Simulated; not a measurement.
**TaGe3: balancing the decomposition**

Level of theory: DFT PBE, scalar-relativistic, plane waves, PAW. Settings: cutoff 420 eV, Γ-centred meshes spaced at most about 0.3 Å⁻¹, and about 0.25 Å⁻¹ or finer for metals (2π included), Gaussian smearing. No spin polarisation.

The zero of energy is the elements' standard structures at the same level; no fitted shifts are applied.

These are static total energies at zero pressure. Spin–orbit coupling, which can matter for Ta, is left out.

A trial structure of TaGe3 (reached from: ZrCd3 type (P4/mmm); relaxed: space group P4/mmm (No. 123), a = 4.553 Å, c = 3.358 Å) has a formation energy of 0.274 eV/atom. At its composition the lowest mixture among the elements and 3 reference phases computed alike (others may be missing) consists of these:

```
         phase   source  ΔE_f (eV/atom)
    Ge (solid)  element          -0.003
TaGe2 (P6_222)      COD          -0.222
```

The lowest database cell of Ge (-0.003) lies slightly below the reference, hence the non-zero entry.

Q: Write the balanced decomposition and find its energy per atom, per formula unit and per mole of formula units.

A: Balancing Ta and Ge gives TaGe3 → Ge + TaGe2. The left side holds 4 atoms, and the products take 1/4 (Ge) and 3/4 (TaGe2) of them. The mixture therefore lies at 1/4 × (-0.003) + 3/4 × (-0.222) = -0.167 eV/atom. The reaction energy is -0.167 − (0.274) = -0.441 eV/atom. Times 4 atoms that is -1.764 eV per TaGe3, and times 96.485 it is -170 kJ per mole of TaGe3. Decomposition is downhill, so the trial structure is unstable against this mixture.
